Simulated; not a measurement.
## RaCd in the CuAu-type structure

Method: PBE, scalar-relativistic; no spin polarisation; PAW, 600 eV, 8×8×8 k-mesh, Gaussian smearing of 0.05 eV; PAW files: the program's generated set soft_2.

```xyz
2
Lattice="4.3663 0.0000 0.0000 0.0000 4.3663 0.0000 0.0000 0.0000 4.4276" Properties=species:S:1:pos:R:3 pbc="T T T"
Ra    0.0000    0.0000    0.0000
Cd    2.1831    2.1831    2.2138
```

The start was a prototype's sites filled with these elements, not a measured cell.

Path: Γ–X–M–Γ–Z–R–A–Z | X–R | M–A, with Γ = (0.000, 0.000, 0.000), X = (0.000, 0.500, 0.000), M = (0.500, 0.500, 0.000), Z = (0.000, 0.000, 0.500), R = (0.000, 0.500, 0.500), A = (0.500, 0.500, 0.500) in reciprocal vectors of the calculation's cell.

Q: Is it a metal or an insulator, and if it has a gap, where are the band edges on this path?

A: A metal: bands cross the Fermi level.

Levels between -3 and 5 eV from the Fermi level at the path's named points:
| point | below E_F (eV) | above E_F (eV) |
| --- | --- | --- |
| Γ |  | 0.84 0.85 3.19 3.35 3.35 |
| X | -2.93 -2.04 | 1.34 1.65 1.82 4.57 |
| M |  | 0.71 0.71 0.84 3.38 3.38 3.99 4.96 |
| Z | -2.98 -2.07 | 1.30 1.81 1.81 4.61 |
| R |  | 0.67 0.73 0.77 3.47 3.54 4.13 |
| A | -1.71 -0.93 -0.91 -0.91 |  |

No spin–orbit coupling, a notable omission for heavy elements.

Timing: the PBE single point behind this (2 atoms in its input) took 97 s of wall time on 2 threads (processor not recorded). The command was `dft run input.yaml --threads 2 --pin off --max-ram 2662MiB --backend cpu --events-out ev --progress --plain --runs-dir out`. The program was a development build.
